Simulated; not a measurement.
PbO2 (rutile), relaxed with PBE (plane waves, PAW): a = b = 5.081 Å, c = 3.444 Å, α = β = γ = 90.00°.

```
Quantity                              Result
------------------------------------  ------
ΔH_f (eV/atom)                         -0.77
B₀ by P(V) fit (GPa)                     105
highest Γ mode, no LO–TO term (cm⁻¹)     578
```

Problem. The same phase is relaxed and computed with PBEsol in the same code. What are the cell and these values now?

Solution. a = 4.999 Å, b = 4.999 Å, c = 3.410 Å, α = 90.00°, β = 90.00°, γ = 90.00°.

- ΔH_f (eV/atom) = -0.83
- B₀ by P(V) fit (GPa) = 123
- highest Γ mode, no LO–TO term (cm⁻¹) = 612

All cells were relaxed under the symmetry of their starts (and spin orders); stability against distortions was not tested throughout. Scalar-relativistic: spin–orbit coupling is off unless named, which matters more the heavier the elements.

Potentials: the later of the program's two PAW sets.

The program is a plane-wave DFT code.

Formation energies count from the lowest solids of the elements computed at the same level, not from gases.
